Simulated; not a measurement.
The cell below belongs to a search over invented structures; it isn't taken from experiment.

Input and command of a plane-wave DFT calculation:

```yaml
crystal:
  lattice:
    - [4.4406482104, -4.4963781006, 0.0]
    - [4.4406482104, 4.4963781006, 0.0]
    - [-4.0102223145, 0.0, 5.043251738]
  atoms:
    - { symbol: Al, position: [0.0157843938, 0.2040771411, 0.0002402839] }
    - { symbol: Al, position: [0.2040771411, 0.0157843938, 0.5002402839] }
    - { symbol: S, position: [0.9216990321, 0.1396272646, 0.2625358659] }
    - { symbol: S, position: [0.1396272646, 0.9216990321, 0.7625358659] }
    - { symbol: I, position: [0.6300470422, 0.3387651261, 0.7372238602] }
    - { symbol: I, position: [0.3387651261, 0.6300470422, 0.2372238602] }
basis:
  ecutwfc: 420
kpoints:
  mp_grid: { grid: [4, 4, 6] }
hamiltonian:
  xc: pbe
scf:
  occupations: { method: gaussian, width: 0.02 }
output:
  forces: true
  stress: true
  eigenvalues: true
  write_density: true
  write_potential: true
  elf: true
  volumetric_format: npy
relax:
  adjacent_minimum: "off"
  f_tol: 0.01
  max_steps: 80
  cell: { stress_tol: 0.05 }
```

```bash
dft run input.yaml --threads 1 --pin off --max-ram 2560MiB --backend cpu --events-out ev --progress --plain --runs-dir out
```

Processor: Arm Neoverse V2, 1 thread, on a host shared with other jobs.

Question: Estimate time, memory and problem size.

Answer: About 68 s, peak memory 0.5 GiB. It solves 32 bands at 34 k points (after reduction by symmetry) with about 3977 plane waves (on the last cell), in 25 SCF iterations over 4 ionic steps.
